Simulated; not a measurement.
The start is a generated cell, Si placed in the beta-Sn structure type. The structure is fully relaxed (lattice and positions, P = 0) with PBEsol (plane waves to 420 eV, PAW, scalar-relativistic). First-step values are on the input's coarse k-mesh.

Input (later rounds restart from its end on a renewed k-mesh):
Input:
```yaml
crystal:
  lattice:
    - [-2.407397, 2.407397, 1.313505]
    - [2.407397, -2.407397, 1.313505]
    - [2.407397, 2.407397, -1.313505]
  atoms:
    - { symbol: Si, position: [0.75, 0.25, 0.5] }
    - { symbol: Si, position: [0, 0, 0] }
basis: { ecutwfc: 420, ecutrho_ratio: 4, xc_grid: 2, fft_grid_basis: typed }
kpoints: { mp_grid: { grid: [10, 10, 10] } }
hamiltonian:
  xc: pbesol
  dispersion: none
  pseudopotentials: { paw: { folder: ./paw }, kind: paw }
scf: { occupations: { method: fermi_dirac, width: 0.05 } }
relax: { f_tol: 0.01, max_steps: 100, cell: { stress_tol: 0.02 } }
output: { forces: true, stress: true }
```

**Question.** How does the volume change?

**Answer.** -1.4 %, from 15.22 to 15.01 Å³/atom.

**Question.** What band gap does the relaxed structure have at this level?

**Answer.** Zero (metallic).

**Question.** Give the final cell and atomic positions.

**Answer.** 
```cif
data_Si4
_chemical_formula_sum 'Si4'
_space_group_name_H-M_alt 'I41/amd :1'
_space_group_IT_number 141
_space_group_name_Hall 'I 4bw 2bw -1bw'
_cell_length_a 4.77879
_cell_length_b 4.77879
_cell_length_c 2.62898
_cell_angle_alpha 90.000
_cell_angle_beta 90.000
_cell_angle_gamma 90.000
loop_
_atom_site_label
_atom_site_type_symbol
_atom_site_symmetry_multiplicity
_atom_site_Wyckoff_symbol
_atom_site_fract_x
_atom_site_fract_y
_atom_site_fract_z
_atom_site_occupancy
Si1 Si 4 a 0.00000 0.00000 0.00000 1
```
(The calculation used a cell of 2 atoms; values per cell refer to that cell.)

The space group stays I4₁/amd (No. 141) (the run could not lower it); the end is AFLOW prototype A_tI4_141_a (A5, as in Sn), with 2 atoms in the primitive cell. Final values are on a 20×20×20 k-mesh of the relaxed cell. No spin polarisation in the result.

The run could not lose the symmetry of its start.

All atoms sit on sites fixed by symmetry, so only the cell could relax.

The relaxed structure has the type that Si is known to take under pressure; here it was relaxed at zero pressure, from a generated start.
